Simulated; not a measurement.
**Formation energy of AcP in the zincblende structure**

Method: PBEsol, scalar-relativistic; no spin polarisation; PAW, 600 eV, Γ-centred 6×6×6 mesh, 0.05 eV Gaussian smearing. The datasets are the program's generated set soft_2.

The structure was built from a prototype; whether the compound forms in it isn't claimed.

Symmetry: F-43m, No. 216, cubic system. Conventional cell: a = 6.787 Å, b = 6.787 Å, c = 6.787 Å, α = 90.00°, β = 90.00°, γ = 90.00°. Ac (site symmetry -43m) has 4 P at 2.94 Å as nearest neighbours. P (site symmetry -43m) has 4 Ac at 2.94 Å as nearest neighbours. (Neighbours are counted to 15 % beyond the shortest distance.)

The elements were computed in their standard states with the same datasets, cutoff and functional (metals past bismuth relaxed, though not below 94.5 % of their measured volumes, the rest of the way estimated from pressure and bulk modulus). Absolute energies hang on the potentials; compare differences alone.

Energy of the relaxed cell (2 atoms, smearing extrapolated to zero): -16600.349 eV. Elements, in eV/atom: Ac -15858.377, P -740.037.

Problem. What is the formation energy?

Solution. [-16600.349 − (1 × -15858.377 + 1 × -740.037)] / 2 = -0.97 eV/atom, or -93 kJ per mole of atoms.

The value is for 0 K, without zero-point energy. A negative value shows stability against the elements alone, not against other compounds or structures.

Formal charges Ac³⁺, P³⁻ balance and leave closed shells on every ion, so a band insulator is expected, and the gap is 1.19 eV.

Kohn–Sham gaps of semilocal functionals lie under measured ones, often by a third or more. No spin–orbit coupling, a notable omission for heavy elements.

Run times: 5 of the runs behind this (PBEsol single point; inputs of 2 atoms) took 1.2 to 4.5 s of wall time each (median 1.4 s), on 4 threads of Intel Xeon Platinum 8559C (Emerald Rapids). Launch command: `dft run input.yaml --threads 4 --pin off --max-ram 4096MiB --backend cpu --events-out ev --progress --plain --runs-dir out`. The hosts were shared, and the program was a development build.
